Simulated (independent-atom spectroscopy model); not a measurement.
## X-ray reflectivity of Nb₂O₅ / CaF₂ / Ag / MoS₂ / Si

Calculated: specular X-ray reflectivity by Parratt recursion with Névot-Croce roughness and Henke factors; no beam divergence or background; θ is the grazing angle of incidence, not 2θ. Photon energy 6930.3 eV; layers from the top.

```
layer  density (g/cm³)  thickness (nm)  roughness of its top (nm)
Nb₂O₅             4.38            14.5                       0.68
 CaF₂             2.87            14.8                       0.39
   Ag             9.32            24.2                       0.82
 MoS₂             4.85            10.3                       0.47
   Si             2.33       substrate                       0.74
```

(θ (°), log₁₀ R): (0.070, -0.01), (0.090, -0.01), (0.110, -0.02), (0.130, -0.02), (0.150, -0.02), (0.170, -0.03), (0.190, -0.03), (0.210, -0.04), (0.230, -0.05), (0.250, -0.05), (0.270, -0.07), (0.290, -0.09), (0.310, -0.15), (0.330, -0.64), (0.350, -0.28), (0.370, -0.18), (0.390, -0.24), (0.410, -0.45), (0.430, -0.87), (0.450, -0.66), (0.470, -0.52), (0.490, -0.65), (0.510, -1.10), (0.530, -1.80), (0.550, -1.77), (0.570, -1.25), (0.590, -1.09), (0.610, -1.25), (0.630, -1.58), (0.650, -1.67), (0.670, -1.81), (0.690, -2.32), (0.710, -2.33), (0.730, -2.00), (0.750, -2.02), (0.770, -2.21), (0.790, -2.41), (0.810, -2.62), (0.830, -3.04), (0.850, -3.58)

The reflectivity stays below one half from 0.41° on. Away from its ends the grid shows 4 minima deeper than 0.02 in log₁₀ R, and log₁₀ R is -3.6 at 0.85°.
